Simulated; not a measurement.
Au (fcc (Cu type)), relaxed and computed with several functionals (plane waves, PAW). Much of their spread follows the volume that each gives.

| functional | V (Å³/atom) | B₀ by P(V) fit (GPa) |
|---|---|---|
| PBEsol | 17.00 | ? |
| r²SCAN+D4 | 17.34 | 161 |
| LDA | 16.56 | 193 |
| PBE+D3(BJ) | 17.25 | 162 |
| r²SCAN | 17.53 | 153 |
| PBE | 17.96 | 139 |

Problem. Fit a straight line to ln B₀ against ln V and predict the withheld value.

Solution. Least squares on the 5 shown rows: ln B₀ = -4.04 × ln V + (16.601), with a scatter of under 1 %. For PBEsol this gives 173. The run itself gave 174, close to the line.

All cells were relaxed under the symmetry of their starts (and spin orders); stability against distortions was not tested throughout. Scalar-relativistic: spin–orbit coupling is off unless named, which matters more the heavier the elements.

Potentials: the later of the program's two PAW sets.

The program is a plane-wave DFT code.
